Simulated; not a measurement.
Input, command and steps of a relaxation.

```yaml
crystal:
  lattice:
    - [14.7, 0.0, 0.0]
    - [0.0, 15.0, 0.0]
    - [0.0, 0.0, 15.3]
  atoms:
    - { symbol: B, position: [0.3884885261, 0.3907187556, 0.3928615251] }
    - { symbol: P, position: [0.4658406326, 0.4665238199, 0.3185428346] }
    - { symbol: P, position: [0.4658406326, 0.4665238199, 0.6158175966] }
    - { symbol: B, position: [0.3884885261, 0.5423288842, 0.5414989061] }
    - { symbol: B, position: [0.6978969519, 0.5423288842, 0.5414989061] }
    - { symbol: P, position: [0.4658406326, 0.3149136913, 0.4671802156] }
    - { symbol: P, position: [0.4658406326, 0.6181339485, 0.4671802156] }
    - { symbol: B, position: [0.543192739, 0.3907187556, 0.5414989061] }
    - { symbol: B, position: [0.543192739, 0.6939390128, 0.5414989061] }
    - { symbol: P, position: [0.3111364197, 0.4665238199, 0.4671802156] }
    - { symbol: P, position: [0.6205448454, 0.4665238199, 0.4671802156] }
    - { symbol: B, position: [0.543192739, 0.5423288842, 0.3928615251] }
    - { symbol: B, position: [0.543192739, 0.5423288842, 0.6901362871] }
    - { symbol: P, position: [0.6205448454, 0.6181339485, 0.6158175966] }
    - { symbol: H, position: [0.3417506472, 0.3449156343, 0.3479565042] }
    - { symbol: H, position: [0.4100693821, 0.5211796454, 0.264958692] }
    - { symbol: H, position: [0.5216118831, 0.4118679944, 0.264958692] }
    - { symbol: H, position: [0.4100693821, 0.4118679944, 0.6694017392] }
    - { symbol: H, position: [0.3417506472, 0.5881320056, 0.586403927] }
    - { symbol: H, position: [0.7446348308, 0.4965257629, 0.586403927] }
    - { symbol: H, position: [0.7446348308, 0.5881320056, 0.4965938852] }
    - { symbol: H, position: [0.4100693821, 0.2602578658, 0.5207643582] }
    - { symbol: H, position: [0.5216118831, 0.2602578658, 0.413596073] }
    - { symbol: H, position: [0.4100693821, 0.672789774, 0.413596073] }
    - { symbol: H, position: [0.5899306179, 0.3449156343, 0.586403927] }
    - { symbol: H, position: [0.4964548601, 0.7397421342, 0.586403927] }
    - { symbol: H, position: [0.5899306179, 0.7397421342, 0.4965938852] }
    - { symbol: H, position: [0.2553651692, 0.4118679944, 0.5207643582] }
    - { symbol: H, position: [0.2553651692, 0.5211796454, 0.413596073] }
    - { symbol: H, position: [0.6763160959, 0.4118679944, 0.413596073] }
    - { symbol: H, position: [0.5899306179, 0.5881320056, 0.3479565042] }
    - { symbol: H, position: [0.4964548601, 0.5881320056, 0.735041308] }
    - { symbol: H, position: [0.5899306179, 0.4965257629, 0.735041308] }
    - { symbol: H, position: [0.6763160959, 0.672789774, 0.6694017392] }
basis:
  ecutwfc: 420
kpoints:
  mp_grid: { grid: [1, 1, 1] }
hamiltonian:
  xc: pbe
scf:
  occupations: { method: gaussian, width: 0.05 }
output:
  forces: true
  eigenvalues: true
  populations: true
  write_density: true
  write_potential: true
  elf: true
  volumetric_format: npy
relax:
  adjacent_minimum: "off"
  f_tol: 0.03
  max_steps: 40
```

```bash
dft run input.yaml --threads 4 --pin off --max-ram 11264MiB --backend cpu --events-out ev --progress --plain --runs-dir out
```

Theory: DFT PBE, scalar-relativistic, plane waves, PAW.

Of 5 frames 5 are shown, positions in Å and forces in eV/Å; the SCF threshold varies from step to step.

```xyz
34
Lattice="14.7000 0.0000 0.0000 0.0000 15.0000 0.0000 0.0000 0.0000 15.3000" Properties=species:S:1:pos:R:3:forces:R:3 pbc="T T T" step=1 free_energy_over_end_meV_per_atom=19.40
B     5.7108    5.8608    6.0108   -0.3629   -0.3628   -0.3627
P     6.8479    6.9979    4.8737    0.3969    0.3972    1.4794
P     6.8479    6.9979    9.4220    0.8277    0.8291   -0.4396
B     5.7108    8.1349    8.2849   -0.4721   -0.2485   -0.2487
B    10.2591    8.1349    8.2849    0.0106    0.2436    0.2431
P     6.8479    4.7237    7.1479    0.3976    1.4773    0.3981
P     6.8479    9.2720    7.1479    0.8272   -0.4408    0.8301
B     7.9849    5.8608    8.2849   -0.2481   -0.4727   -0.2483
B     7.9849   10.4091    8.2849    0.2440    0.0107    0.2429
P     4.5737    6.9979    7.1479    1.4751    0.3987    0.3989
P     9.1220    6.9979    7.1479   -0.4421    0.8283    0.8296
B     7.9849    8.1349    6.0108   -0.2478   -0.2479   -0.4731
B     7.9849    8.1349   10.5591    0.2438    0.2432    0.0106
P     9.1220    9.2720    9.4220   -0.9201   -0.9188   -0.9177
H     5.0237    5.1737    5.3237   -0.2658   -0.2660   -0.2663
H     6.0280    7.8177    4.0539    0.0693   -0.3319   -0.3119
H     7.6677    6.1780    4.0539   -0.3318    0.0691   -0.3122
H     6.0280    6.1780   10.2418   -0.0781   -0.0784   -0.0909
H     5.0237    8.8220    8.9720   -0.2894    0.2217    0.2216
H    10.9461    7.4479    8.9720    0.1552   -0.5231    0.2764
H    10.9461    8.8220    7.5979    0.1556    0.2766   -0.5234
H     6.0280    3.9039    7.9677    0.0694   -0.3114   -0.3321
H     7.6677    3.9039    6.3280   -0.3320   -0.3119    0.0691
H     6.0280   10.0918    6.3280   -0.0783   -0.0906   -0.0789
H     8.6720    5.1737    8.9720    0.2223   -0.2898    0.2220
H     7.2979   11.0961    8.9720   -0.5225    0.1542    0.2760
H     8.6720   11.0961    7.5979    0.2766    0.1551   -0.5231
H     3.7539    6.1780    7.9677   -0.3111    0.0694   -0.3322
H     3.7539    7.8177    6.3280   -0.3113   -0.3321    0.0692
H     9.9418    6.1780    6.3280   -0.0903   -0.0788   -0.0791
H     8.6720    8.8220    5.3237    0.2226    0.2224   -0.2904
H     7.2979    8.8220   11.2461   -0.5222    0.2759    0.1539
H     8.6720    7.4479   11.2461    0.2763   -0.5225    0.1543
H     9.9418   10.0918   10.2418   -0.0441   -0.0444   -0.0447
34
Lattice="14.7000 0.0000 0.0000 0.0000 15.0000 0.0000 0.0000 0.0000 15.3000" Properties=species:S:1:pos:R:3:forces:R:3 pbc="T T T" step=2 free_energy_over_end_meV_per_atom=5.78
B     5.6453    5.7955    5.9456    0.4447    0.4444    0.4442
P     6.8493    6.9993    4.9601   -0.0102   -0.0099   -0.1879
P     6.9349    7.0850    9.4024   -0.4890   -0.4893    0.5916
B     5.6998    8.1733    8.3234    0.3565   -0.3193   -0.3194
B    10.3443    8.1562    8.3061   -0.4097   -0.0258   -0.0254
P     6.8492    4.8098    7.1493   -0.0106   -0.1879   -0.0099
P     6.9349    9.2523    7.2351   -0.4888    0.5916   -0.4895
B     8.0234    5.8498    8.3235   -0.3199    0.3566   -0.3201
B     8.0062   10.4941    8.3060   -0.0261   -0.4092   -0.0252
P     4.6595    6.9993    7.1493   -0.1877   -0.0106   -0.0102
P     9.1023    7.0851    7.2351    0.5917   -0.4890   -0.4893
B     8.0235    8.1736    5.9999   -0.3206   -0.3206    0.3567
B     8.0061    8.1560   10.6440   -0.0259   -0.0253   -0.4090
P     9.0632    9.2132    9.3632    0.6066    0.6063    0.6060
H     4.9509    5.1009    5.2508    0.0249    0.0248    0.0247
H     6.0277    7.7101    4.0354    0.1064    0.0057    0.0708
H     7.5600    6.1777    4.0354    0.0056    0.1062    0.0707
H     6.0855    6.2354   10.1656   -0.0718   -0.0717    0.0443
H     4.9782    8.8537    9.0037   -0.0305    0.0060    0.0060
H    10.9982    7.3957    8.9805   -0.0933   -0.0381    0.0986
H    10.9982    8.8306    7.5455   -0.0936    0.0985   -0.0382
H     6.0276    3.8852    7.8601    0.1067    0.0709    0.0058
H     7.5600    3.8852    6.3276    0.0055    0.0708    0.1064
H     6.0856   10.0156    6.3855   -0.0722    0.0443   -0.0720
H     8.7039    5.1283    9.0039    0.0059   -0.0307    0.0059
H     7.2457   11.1480    8.9804   -0.0378   -0.0934    0.0986
H     8.6807   11.1481    7.5454    0.0986   -0.0938   -0.0382
H     3.7350    6.1775    7.8600    0.0709    0.1070    0.0058
H     3.7350    7.7100    6.3275    0.0709    0.0057    0.1068
H     9.8656    6.2357    6.3856    0.0444   -0.0724   -0.0724
H     8.7040    8.8539    5.2783    0.0057    0.0057   -0.0307
H     7.2456    8.8305   11.2979   -0.0378    0.0987   -0.0935
H     8.6806    7.3955   11.2979    0.0987   -0.0381   -0.0937
H     9.8819   10.0318   10.1818    0.0793    0.0793    0.0794
34
Lattice="14.7000 0.0000 0.0000 0.0000 15.0000 0.0000 0.0000 0.0000 15.3000" Properties=species:S:1:pos:R:3:forces:R:3 pbc="T T T" step=3 free_energy_over_end_meV_per_atom=0.32
B     5.6741    5.8242    5.9743    0.1145    0.1144    0.1142
P     6.8574    7.0074    4.9501    0.0566    0.0568    0.0927
P     6.9030    7.0531    9.4216    0.0506    0.0507    0.0291
B     5.7126    8.1635    8.3136   -0.0080   -0.1880   -0.1882
B    10.3134    8.1530    8.3029   -0.1177    0.0191    0.0192
P     6.8574    4.7999    7.1574    0.0566    0.0924    0.0569
P     6.9030    9.2716    7.2032    0.0506    0.0289    0.0508
B     8.0136    5.8627    8.3137   -0.1881   -0.0082   -0.1885
B     8.0030   10.4634    8.3029    0.0192   -0.1176    0.0194
P     4.6497    7.0074    7.1574    0.0921    0.0567    0.0569
P     9.1215    7.0531    7.2032    0.0287    0.0507    0.0507
B     8.0137    8.1637    6.0128   -0.1884   -0.1886   -0.0082
B     8.0030    8.1529   10.6133    0.0193    0.0194   -0.1177
P     9.0927    9.2427    9.3928   -0.0595   -0.0595   -0.0595
H     4.9800    5.1299    5.2797   -0.0130   -0.0129   -0.0128
H     6.0485    7.7327    4.0319    0.0170   -0.0158    0.0215
H     7.5826    6.1985    4.0320   -0.0158    0.0170    0.0215
H     6.0526    6.2026   10.1857   -0.0049   -0.0049   -0.0028
H     4.9884    8.8431    8.9931   -0.0418    0.0305    0.0305
H    10.9599    7.3959    8.9889    0.0139   -0.0361    0.0381
H    10.9599    8.8390    7.5457    0.0139    0.0382   -0.0362
H     6.0485    3.8818    7.8827    0.0172    0.0216   -0.0157
H     7.5826    3.8818    6.3484   -0.0158    0.0214    0.0171
H     6.0527   10.0357    6.3526   -0.0051   -0.0028   -0.0050
H     8.6932    5.1384    8.9932    0.0305   -0.0419    0.0305
H     7.2459   11.1098    8.9888   -0.0358    0.0138    0.0381
H     8.6890   11.1098    7.5456    0.0382    0.0137   -0.0361
H     3.7317    6.1984    7.8827    0.0216    0.0173   -0.0156
H     3.7317    7.7326    6.3484    0.0215   -0.0157    0.0173
H     9.8856    6.2027    6.3526   -0.0028   -0.0052   -0.0051
H     8.6932    8.8432    5.2885    0.0305    0.0305   -0.0420
H     7.2458    8.8388   11.2597   -0.0357    0.0381    0.0137
H     8.6889    7.3957   11.2597    0.0382   -0.0359    0.0136
H     9.9128   10.0628   10.2128    0.0015    0.0014    0.0013
34
Lattice="14.7000 0.0000 0.0000 0.0000 15.0000 0.0000 0.0000 0.0000 15.3000" Properties=species:S:1:pos:R:3:forces:R:3 pbc="T T T" step=4 free_energy_over_end_meV_per_atom=0.05
B     5.6816    5.8317    5.9817    0.0696    0.0699    0.0702
P     6.8623    7.0123    4.9578   -0.0653   -0.0653   -0.0135
P     6.9035    7.0536    9.4226   -0.0165   -0.0166   -0.0741
B     5.7092    8.1557    8.3057    0.0870    0.0231    0.0232
B    10.3057    8.1515    8.3014   -0.0075    0.0241    0.0241
P     6.8623    4.8075    7.1624   -0.0653   -0.0134   -0.0653
P     6.9035    9.2726    7.2037   -0.0165   -0.0740   -0.0167
B     8.0057    5.8593    8.3058    0.0230    0.0870    0.0232
B     8.0015   10.4556    8.3013    0.0242   -0.0075    0.0240
P     4.6573    7.0123    7.1624   -0.0132   -0.0653   -0.0653
P     9.1225    7.0536    7.2037   -0.0739   -0.0167   -0.0167
B     8.0058    8.1558    6.0094    0.0230    0.0231    0.0870
B     8.0014    8.1514   10.6056    0.0242    0.0241   -0.0075
P     9.0875    9.2375    9.3876    0.0027    0.0025    0.0023
H     4.9869    5.1367    5.2865   -0.0006   -0.0005   -0.0004
H     6.0523    7.7366    4.0406    0.0140   -0.0089    0.0109
H     7.5865    6.2022    4.0406   -0.0090    0.0140    0.0109
H     6.0532    6.2032   10.1881    0.0006    0.0006   -0.0090
H     4.9845    8.8378    8.9879   -0.0036    0.0000    0.0000
H    10.9523    7.3938    8.9906   -0.0003   -0.0047    0.0063
H    10.9522    8.8406    7.5436   -0.0004    0.0064   -0.0048
H     6.0522    3.8904    7.8866    0.0140    0.0109   -0.0087
H     7.5865    3.8904    6.3522   -0.0089    0.0108    0.0141
H     6.0533   10.0380    6.3532    0.0005   -0.0091    0.0005
H     8.6879    5.1345    8.9879   -0.0001   -0.0036    0.0000
H     7.2438   11.1022    8.9905   -0.0046   -0.0003    0.0064
H     8.6907   11.1020    7.5435    0.0065   -0.0004   -0.0048
H     3.7403    6.2022    7.8866    0.0108    0.0141   -0.0087
H     3.7403    7.7365    6.3521    0.0108   -0.0088    0.0141
H     9.8880    6.2033    6.3533   -0.0092    0.0005    0.0005
H     8.6880    8.8379    5.2846   -0.0001   -0.0001   -0.0036
H     7.2437    8.8405   11.2520   -0.0046    0.0065   -0.0003
H     8.6906    7.3936   11.2520    0.0065   -0.0047   -0.0003
H     9.9086   10.0586   10.2086   -0.0176   -0.0177   -0.0178
34
Lattice="14.7000 0.0000 0.0000 0.0000 15.0000 0.0000 0.0000 0.0000 15.3000" Properties=species:S:1:pos:R:3:forces:R:3 pbc="T T T" step=5 free_energy_over_end_meV_per_atom=0.00
B     5.6849    5.8350    5.9850   -0.0009   -0.0009   -0.0009
P     6.8605    7.0106    4.9603    0.0055    0.0056   -0.0045
P     6.9039    7.0540    9.4195    0.0000    0.0000   -0.0070
B     5.7141    8.1555    8.3055   -0.0060    0.0005    0.0004
B    10.3040    8.1527    8.3026    0.0069   -0.0060   -0.0060
P     6.8605    4.8100    7.1606    0.0056   -0.0046    0.0057
P     6.9040    9.2695    7.2041    0.0000   -0.0070   -0.0001
B     8.0055    5.8642    8.3056    0.0004   -0.0060    0.0004
B     8.0027   10.4539    8.3025   -0.0059    0.0068   -0.0060
P     4.6598    7.0106    7.1606   -0.0046    0.0057    0.0058
P     9.1194    7.0541    7.2041   -0.0070   -0.0001   -0.0001
B     8.0056    8.1557    6.0143    0.0004    0.0004   -0.0060
B     8.0026    8.1525   10.6038   -0.0058   -0.0059    0.0068
P     9.0869    9.2370    9.3870    0.0028    0.0028    0.0028
H     4.9897    5.1395    5.2894    0.0048    0.0049    0.0050
H     6.0517    7.7351    4.0436    0.0014   -0.0020    0.0016
H     7.5850    6.2016    4.0436   -0.0021    0.0015    0.0016
H     6.0527    6.2027   10.1824   -0.0009   -0.0009   -0.0004
H     4.9880    8.8370    8.9870   -0.0021   -0.0003   -0.0002
H    10.9497    7.3937    8.9917    0.0006    0.0016    0.0012
H    10.9497    8.8418    7.5436    0.0006    0.0012    0.0015
H     6.0516    3.8934    7.8851    0.0015    0.0016   -0.0019
H     7.5850    3.8934    6.3515   -0.0021    0.0016    0.0016
H     6.0528   10.0323    6.3527   -0.0009   -0.0005   -0.0009
H     8.6871    5.1380    8.9871   -0.0003   -0.0022   -0.0003
H     7.2438   11.0996    8.9917    0.0017    0.0006    0.0013
H     8.6918   11.0995    7.5435    0.0014    0.0005    0.0015
H     3.7433    6.2015    7.8850    0.0015    0.0016   -0.0019
H     3.7433    7.7350    6.3515    0.0015   -0.0020    0.0016
H     9.8823    6.2028    6.3528   -0.0006   -0.0010   -0.0010
H     8.6872    8.8371    5.2881   -0.0003   -0.0003   -0.0023
H     7.2437    8.8417   11.2495    0.0018    0.0014    0.0006
H     8.6918    7.3936   11.2494    0.0014    0.0017    0.0005
H     9.9072   10.0572   10.2073   -0.0004   -0.0005   -0.0006
```

Time: 40 s on 4 threads of Arm Neoverse V2, with other jobs on the host, peak memory 1.8 GiB.